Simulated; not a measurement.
MoF3:
```xyz
4
Lattice="4.0048 0.0000 0.0000 0.0000 4.0048 0.0000 0.0000 0.0000 4.0048" Properties=species:S:1:pos:R:3 pbc="T T T"
F      2.0024     0.0000     0.0000
F      0.0000     2.0024     0.0000
F      0.0000     0.0000     2.0024
Mo     0.0000     0.0000     0.0000
```

Relaxed with PBEsol. Special points in fractions of this cell's reciprocal vectors: Γ (0.000, 0.000, 0.000); X (0.000, 0.500, 0.000); M (0.500, 0.500, 0.000); R (0.500, 0.500, 0.500).

### Question
List the band energies nearest the Fermi level at these points for PBEsol with spin–orbit coupling in a plane-wave PAW code.

### Answer
In eV from the Fermi level; about four levels below and three above (degenerate sets whole), none deeper than 8.9 eV; points with the same levels are listed once.

```tsv
k	below	above
Γ	-1.29 -1.29 -1.29 -1.29 -1.15 -1.15	1.03 1.03 1.03 1.03
X	-1.21 -1.21 0.00 0.00	0.10 0.10 1.07 1.07
M	-7.02 -7.02 -6.10 -6.10	0.03 0.03 0.12 0.12
R	-6.09 -6.09 -6.09 -6.09	0.96 0.96 0.96 0.96
```

Space group Pm-3m (ReO3 type). The workflow started from an entry of the Crystallography Open Database (COD), which files this formula under 2 space groups. Whether it is the stable phase at ambient conditions was not checked. The PBEsol relaxation kept the symmetry of its start; whether a distortion lowers the energy is not shown. No spin polarisation was allowed. No Hubbard U is applied. With an odd number of electrons in the cell and no spin polarisation, the count alone makes it a metal.

Potentials: the later of the program's two PAW sets.
